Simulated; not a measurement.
Crystals of one structure type (zinc blende), relaxed and computed with an electronic-structure code at the PBE level (PAW).

```json
[
 {"crystal": "BN", "a (Å)": "3.625", "gap (eV)": "4.46", "electron conductivity mass (mₑ)": "0.39", "ΔH_f (eV/atom)": "-1.17", "B₀ by P(V) fit (GPa)": "371"},
 {"crystal": "AlN", "a (Å)": "4.403", "gap (eV)": "3.31", "electron conductivity mass (mₑ)": "0.37", "ΔH_f (eV/atom)": "-1.34", "B₀ by P(V) fit (GPa)": "192"},
 {"crystal": "GaN", "a (Å)": "4.548", "gap (eV)": "1.54", "electron conductivity mass (mₑ)": "0.14", "ΔH_f (eV/atom)": "-0.43", "B₀ by P(V) fit (GPa)": "172"},
 {"crystal": "LaN", "a (Å)": "?", "gap (eV)": "?", "electron conductivity mass (mₑ)": "?", "ΔH_f (eV/atom)": "?", "B₀ by P(V) fit (GPa)": "?"}
]
```

### Question
Fill in the missing entries.

### Answer

- LaN, a (Å): 5.613
- LaN, gap (eV): 1.17
- LaN, electron conductivity mass (mₑ): 0.40
- LaN, ΔH_f (eV/atom): -1.22
- LaN, B₀ by P(V) fit (GPa): 86.1

Typed or built starts, not in the databases checked: LaN, zinc blende. All cells were relaxed under the symmetry of their starts (and spin orders); stability against distortions was not tested throughout. Spin–orbit coupling is left out wherever it is not named.

Potentials: the later of the program's two PAW sets.

Formation energies count from the lowest solids of the elements computed at the same level, not from gases.
